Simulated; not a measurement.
**SiGe: computed property card**

SiGe:
```cif
data_GeSi
_chemical_formula_sum 'Ge1 Si1'
_space_group_name_H-M_alt 'P 1'
_space_group_IT_number 1
_cell_length_a 3.21591
_cell_length_b 3.21591
_cell_length_c 3.21591
_cell_angle_alpha 90.000
_cell_angle_beta 90.000
_cell_angle_gamma 90.000
loop_
_space_group_symop_operation_xyz
  'x, y, z'
loop_
_atom_site_label
_atom_site_type_symbol
_atom_site_fract_x
_atom_site_fract_y
_atom_site_fract_z
_atom_site_occupancy
Ge1 Ge 0.00000 0.00000 0.00000 1
Si1 Si 0.50000 0.50000 0.50000 1
```

Space group Pm-3m (No. 221), CsCl type; conventional cell a = b = c = 3.216 Å, α = β = γ = 90.00°.

Method: the unnamed program at the r²SCAN level (PAW). Structure relaxed to zero pressure with the same functional. Other levels are named where they apply.

Cell and energy:

| Quantity | Result |
|---|---|
| Volume per atom | 16.63 Å³ |
| Density | 5.03 g/cm³ |
| Formation energy from the elements (no fitted shifts) | 0.75 eV/atom |

Electronic structure:

| Quantity | Value |
|---|---|
| Electronic character | metallic (no gap) |
| Density of states at the Fermi level | 0.45 states/eV per atom (mean over ±0.08 eV) |
| Gap with spin–orbit coupling | none (metallic) |

Mechanics:

| Property | Value |
|---|---|
| Bulk modulus (Birch–Murnaghan fit) | 770 kbar |
| Pressure derivative B′ | 4.8 |
| Elastic constants (relaxed ions, GPa) | C11 = 52.0, C12 = 88.8, C44 = 14.1 |
| Mechanical stability | unstable (C has a negative eigenvalue) |

Charges:

| Item | Result |
|---|---|
| Bader charges | Ge -0.02, Si +0.02 e |

A made-up cell: these elements were put on the sites of a structure type; neither database checked (COD, Materials Project) lists it. It is not a stable phase at this level: it lies 0.75 eV/atom above the elements and is mechanically unstable. Symmetry was held in the r²SCAN relaxation. As this level gives no gap, shear constants depend on the k-mesh and smearing (Fermi–Dirac, 0.1 eV here). On the denser mesh and wider smearing of the elastic run this cell carries a stress of 0.4 GPa. The references for the formation energy are Ge and Si in the diamond structure, at the same level. Spin–orbit coupling is left out wherever it is not named.

Potentials: the earlier of the program's two PAW sets. The files were generated under PBE; for other functionals the program regenerates the frozen cores, and for LDA and PBEsol the local potential too.
